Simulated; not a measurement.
In PBEsol (plane waves, PAW), CdTe in the rock salt structure (Fm-3m) relaxes to a = 5.998 Å. Cd has 6 nearest neighbours from 3.00 Å (octahedral); Te has 6 nearest neighbours from 3.00 Å (octahedral). Its formation energy from the elements is -0.26 eV/atom, with no fitted shifts.

Electronic character: metallic (no gap). Gap from PBEsol with spin–orbit coupling: none (metallic).

An equation-of-state fit gives a bulk modulus of 56.1 GPa. The relaxed-ion elastic constants in GPa are C11 = 103, C12 = 33.3, C44 = 17.0. The elastic constants imply a Debye temperature near 195 K.

This is a known high-pressure phase of the composition, computed here at zero pressure and temperature. The cell was relaxed with PBEsol under the symmetry of its start; whether a distortion lowers the energy is not shown. As this level gives no gap, shear constants depend on the k-mesh and smearing (Fermi–Dirac, 0.1 eV here). The references are the lowest solids computed at this level, not always the standard phases. Spin–orbit coupling is left out wherever it is not named.

Potentials: the earlier of the program's two PAW sets. The files were generated under PBE; for other functionals the program regenerates the frozen cores, and for LDA and PBEsol the local potential too.
